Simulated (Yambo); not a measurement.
Yambo run on CdI$_{2}$ (space group P6_3mc, No. 186). The wavefunctions are norm-conserving PBEsol (Quantum ESPRESSO, 102 Ry, without SOC) ones on a 3×3×1 mesh (34 occupied bands); a = b = 4.241 Å, c = 13.640 Å, α = β = 90.00°, γ = 120.00°.

Yambo input:

```
rim_cut
gw0
dyson
el_el_corr
HF_and_locXC
ppa
em1d
RandQpts= 1000000
RandGvec= 1 Ry
EXXRLvcs= 102 Ry
VXCRLvcs= 408 Ry
Chimod= "HARTREE"
% BndsRnXp
 9 | 208 |
%
NGsBlkXp= 7 Ry
% LongDrXp
 1.0 | 1.0 | 1.0 |
%
PPAPntXp= 27.2114 eV
% GbndRnge
 1 | 208 |
%
GTermKind= "BG"
DysSolver= "n"
ExtendOut
% QPkrange
 1 | 1 | 34 | 35 |
%
```

k points by index: 1 = Γ.

Table of the .qp output:

```
#    K-point    Band    Eo [eV]    E [eV]    E-Eo [eV]    Vxc [eV]    Vnlxc [eV]    Sc|Eo [eV]    Sc|E [eV]    dSc/dw|Eo [eV]    Re(Z)    Im(Z)
#
    1    34    0.000000    -0.736608    -0.736608    -12.43939    -15.21265    1.848102    2.036659    -6.964490    0.796213    -0.001496
    1    35    2.313046    2.953706    0.640660    -10.63012    -6.506432    -3.340732    -3.483028    -6.042781    0.818283    -0.001347
```
(The two width columns are left out.) Convergence of these settings isn't established.

Geometry relaxed with PBE+D3(BJ).

This is not the ordinary phase of the substance.
